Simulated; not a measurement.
ZnSiP$_{2}$ (chalcopyrite)

```
CELL_PARAMETERS angstrom
     -2.67663     2.67663     5.22239
      2.67663    -2.67663     5.22239
      2.67663     2.67663    -5.22239
ATOMIC_POSITIONS crystal
  Zn 0.75000 0.25000 0.50000
  Zn 0.00000 0.00000 0.00000
  Si 0.25000 0.75000 0.50000
  Si 0.50000 0.50000 0.00000
  P  0.13953 0.12500 0.51453
  P  0.61047 0.62500 0.48547
  P  0.37500 0.86047 0.98547
  P  0.87500 0.38953 0.01453
```

The slice is a (001) plane (indices of the conventional cell) through the point (0.375, 0.860, 0.985) (fractional), spanned by u = [101] and v = [011] in vectors of this cell: u (5.35 Å) and v (5.35 Å, at 90° to u). It covers one period; positions are fractions (u, v).

Level of theory: PBEsol (plane waves to 420 eV, PAW, scalar-relativistic). k mesh 9×9×9. Near the nuclei the fields are pseudised (PAW); where an atom keeps semicore shells as valence, they peak there. Relaxed ZnSiP2 has the space group of a phase filed in the COD or a table of measured cells, and wasn't matched to it further. ZnSiP2 was relaxed with its symmetry unable to fall.

### Question
Sketch the valence electron density on this plane as a map.

### Answer
```
v \ u  0.00  0.09  0.19  0.28  0.38  0.47  0.56  0.66  0.75  0.84  0.94
-----  ----  ----  ----  ----  ----  ----  ----  ----  ----  ----  ----
0.88   -0.2  -0.2  -0.5  -0.8  -1.1  -1.2  -1.2  -1.0  -0.7  -0.4  -0.2
0.75   -0.7  -0.7  -0.8  -0.7  -0.6  -0.6  -0.6  -0.6  -0.7  -0.7  -0.7
0.62   -1.4  -1.3  -1.0  -0.6  -0.2  -0.2  -0.2  -0.3  -0.7  -1.1  -1.3
0.50   -1.6  -1.5  -1.1  -0.5  -0.2  -0.8  -0.4  -0.2  -0.7  -1.2  -1.6
0.38   -1.4  -1.3  -1.0  -0.7  -0.4  -0.2  -0.2  -0.5  -0.8  -1.1  -1.3
0.25   -0.7  -0.8  -0.8  -0.9  -0.9  -0.9  -0.9  -0.9  -0.9  -0.8  -0.7
0.12   -0.1  -0.2  -0.5  -0.9  -1.3  -1.5  -1.4  -1.2  -0.8  -0.4  -0.2
0.00   -1.6  -0.2  -0.4  -0.9  -1.3  -1.6  -1.5  -1.2  -0.7  -0.2  -0.5
```

Values: log₁₀ of the valence density in e/Å³. The scale is logarithmic, as a density can span decades between atoms and voids.
